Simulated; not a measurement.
**Molecular dynamics of ThTe (CsCl-type structure)**

Level of theory: DFT, PBEsol, scalar-relativistic, no spin polarisation; plane waves to 420 eV with PAW datasets, Γ-centred 2×2×2 mesh, 0.05 eV Gaussian smearing; PAW files: the program's generated set soft_2.

The start was a prototype's sites filled with these elements; the Crystallography Open Database holds the compound in this structure.

A 3×2×2 supercell of the crystal, at a volume where it isn’t at zero pressure (24 atoms) starts from its ideal positions with Maxwell–Boltzmann velocities for 600 K; NVT with a Langevin thermostat, time step 3.0 fs.

```xyz
24
Lattice="11.384 0.000 0.000 0.000 7.589 0.000 0.000 0.000 7.589" Properties=species:S:1:pos:R:3 pbc="T T T"
Th    0.000    0.000    0.000
Te    1.897    1.897    1.897
Th    0.000    0.000    3.795
Te    1.897    1.897    5.692
Th    0.000    3.795    0.000
Te    1.897    5.692    1.897
Th    0.000    3.795    3.795
Te    1.897    5.692    5.692
Th    3.795    0.000    0.000
Te    5.692    1.897    1.897
Th    3.795    0.000    3.795
Te    5.692    1.897    5.692
Th    3.795    3.795    0.000
Te    5.692    5.692    1.897
Th    3.795    3.795    3.795
Te    5.692    5.692    5.692
Th    7.589    0.000    0.000
Te    9.487    1.897    1.897
Th    7.589    0.000    3.795
Te    9.487    1.897    5.692
Th    7.589    3.795    0.000
Te    9.487    5.692    1.897
Th    7.589    3.795    3.795
Te    9.487    5.692    5.692
```

How do temperature, potential energy and pressure develop over the first steps?

Kinetic energy flows into the lattice: the temperature goes from 575 K to a minimum of 287 K at 72 fs and stands at 390 K after 90 fs, with the potential energy 74 meV/atom over the start. Starting from the bottom of their wells, the modes swing together and trade kinetic for potential energy, and the thermostat adds or takes energy besides: kinetic plus potential energy has changed by 50 meV/atom at the last step. On so few atoms its random kicks make the temperature jump from step to step. The run is far too short for thermal averages. The temperature counts 3N degrees of freedom, and the pressure holds the kinetic part.

```tsv
t (fs)	T (K)	E_pot − E_pot(0) (meV/atom)	P (GPa)	rms shift (Å)
0.0	575	0.0	1.52	0.000
3.0	557	0.3	1.52	0.009
6.0	509	1.2	1.51	0.018
9.0	529	2.5	1.55	0.027
12.0	574	4.4	1.61	0.035
15.0	487	6.8	1.61	0.044
18.0	451	9.5	1.64	0.052
21.0	457	12.5	1.70	0.059
24.0	438	15.8	1.76	0.066
27.0	406	19.4	1.81	0.073
30.0	401	23.1	1.89	0.080
33.0	362	26.9	1.94	0.086
36.0	377	30.6	2.02	0.092
39.0	335	34.3	2.07	0.097
42.0	292	37.7	2.11	0.102
45.0	290	40.9	2.17	0.107
48.0	300	43.8	2.23	0.111
51.0	350	46.9	2.32	0.114
54.0	384	49.9	2.39	0.118
57.0	359	52.8	2.43	0.122
60.0	318	55.5	2.47	0.125
63.0	347	58.4	2.53	0.129
66.0	307	61.0	2.57	0.132
69.0	295	63.3	2.61	0.135
72.0	287	65.2	2.64	0.137
75.0	324	66.8	2.69	0.139
78.0	316	68.5	2.72	0.141
81.0	338	70.3	2.77	0.143
84.0	312	71.9	2.79	0.144
87.0	358	73.0	2.83	0.146
90.0	390	73.5	2.85	0.147
```

Positions (Å) and forces (eV/Å) at t = 66.0 fs:

```xyz
24
Lattice="11.384 0.000 0.000 0.000 7.589 0.000 0.000 0.000 7.589" Properties=species:S:1:pos:R:3:forces:R:3 pbc="T T T"
Th   -0.044   -0.086    0.040    0.856    0.436   -0.029
Te    2.005    1.959    1.855   -0.857   -0.784    0.438
Th   -0.045   -0.035    3.863    0.797   -0.242   -0.280
Te    1.960    1.917    5.654   -0.408   -0.400    0.051
Th   -0.099    3.768   -0.056    1.017   -0.006    0.316
Te    1.918    5.508    1.843   -0.376    1.009    0.185
Th   -0.168    3.755    3.819    1.537    0.656    0.051
Te    2.020    5.685    5.755   -0.865    0.129   -0.125
Th    3.891    0.010   -0.016   -0.528    0.085    0.123
Te    5.692    2.076    1.943    0.113   -1.133   -0.270
Th    3.784   -0.083    3.748   -0.188    0.844   -0.063
Te    5.704    1.963    5.451   -0.290   -0.445    1.562
Th    3.753    3.682    0.017    0.732    0.929   -0.527
Te    5.688    5.702    1.906    0.221    0.013   -0.089
Th    3.737    3.869    3.820    0.259   -0.483   -0.275
Te    5.672    5.834    5.656    0.218   -0.972    0.289
Th    7.578    0.038   -0.048   -0.110    0.319    0.915
Te    9.666    1.910    1.951   -1.155   -0.525   -0.444
Th    7.644   -0.026    3.934   -0.259    0.344   -1.451
Te    9.564    1.892    5.673   -0.667   -0.237    0.442
Th    7.623    3.792    0.073   -0.533   -0.035   -0.476
Te    9.506    5.622    1.862   -0.279    0.510    0.458
Th    7.578    3.774    3.821    0.216    0.639   -0.210
Te    9.387    5.766    5.816    0.550   -0.649   -0.591
```

Run time: 6.5 min on 8 threads of Arm Neoverse V2, with other jobs on the host, peak memory 5.3 GiB.

No spin–orbit coupling, a notable omission for heavy elements. The k-mesh is coarse, so small energy differences aren't converged.
